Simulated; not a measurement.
K$_{2}$Te:
```yaml
crystal:
  lattice:
    - [0.00000, 4.04610, 4.04610]
    - [4.04610, 0.00000, 4.04610]
    - [4.04610, 4.04610, 0.00000]
  atoms:
    - { symbol: K, position: [0.75000, 0.75000, 0.75000] }
    - { symbol: K, position: [0.25000, 0.25000, 0.25000] }
    - { symbol: Te, position: [0.00000, 0.00000, 0.00000] }
```

Relaxed with PBEsol. Special points in fractions of this cell's reciprocal vectors: Γ (0.000, 0.000, 0.000); X (0.500, 0.000, 0.500); U (0.625, 0.250, 0.625); K (0.375, 0.375, 0.750); L (0.500, 0.500, 0.500); W (0.500, 0.250, 0.750).

**Question.** List the band energies nearest the valence-band maximum at these points for PBEsol (plane waves, PAW).

**Answer.** In eV from the valence-band maximum; about four levels below and three above (degenerate sets whole), none deeper than 8.9 eV; points with the same levels are listed once.

| k | below | above |
|---|---|---|
| Γ | -8.57 -0.06 -0.06 -0.06 | 2.16 4.97 4.97 |
| X | -8.39 -0.81 -0.02 -0.02 | 3.07 4.31 6.02 |
| U | -8.39 -0.62 -0.28 -0.01 | 3.37 4.62 5.81 |
| L | -8.43 -0.74 0.00 0.00 | 4.02 4.62 5.00 5.00 |
| W | -8.39 -0.45 -0.45 -0.05 | 3.38 5.08 5.08 |

Space group Fm-3m (anti-fluorite). The first step of the workflow began from a Materials Project structure, measured or hypothetical; the Crystallography Open Database files this formula in space group No. 225, but the cells were not matched. Its standing as an ambient phase is unchecked. The PBEsol relaxation kept the symmetry of its start; whether a distortion lowers the energy is not shown. Scalar-relativistic: spin–orbit coupling is off unless named, which matters more the heavier the elements.

Potentials: the later of the program's two PAW sets.
